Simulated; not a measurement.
Nb2H2NO2:
```
CELL_PARAMETERS angstrom
      2.95886     0.00000     0.00000
     -1.47943     2.56244     0.00000
      0.00000     0.00000    42.00000
ATOMIC_POSITIONS crystal
  H  0.33333 0.66667 0.40949
  O  0.33333 0.66667 0.43283
  Nb 0.66667 0.33333 0.46691
  N  0.00000 0.00000 0.50000
  Nb 0.33333 0.66667 0.53309
  O  0.66667 0.33333 0.56717
  H  0.66667 0.33333 0.59051
```
Free-standing layer in the xy plane with vacuum along z and no interaction between images.

Relaxed with PBE. Special points in fractions of this cell's reciprocal vectors: Γ (0.000, 0.000, 0.000); M (0.500, 0.000, 0.000); K (0.333, 0.333, 0.000).

List the band energies nearest the Fermi level at these points for DFT-PBE with spin–orbit coupling with PAW potentials.

In eV from the Fermi level; about four levels below and three above (degenerate sets whole), none deeper than 8.9 eV; … stands for higher levels left out; points with the same levels are listed once.

```
k                    below                above
-  -----------------------  -------------------
Γ  -0.26 -0.26 -0.08 -0.08  0.13 0.13 0.67 0.67
M  -3.86 -3.86 -1.22 -1.22                    …
K  -5.83 -5.83 -0.33 -0.33  0.17 0.17 0.26 0.26
```

Space group P-3m1 (M2XT2 MXene (fcc sites)-type). The layer was typed in or built on a layer type; whether it exists free-standing was not checked. The cell was relaxed with PBE under the symmetry of its start; whether a distortion lowers the energy is not shown. The workflow began spin-polarised and lost its moments.

Potentials: the later of the program's two PAW sets.
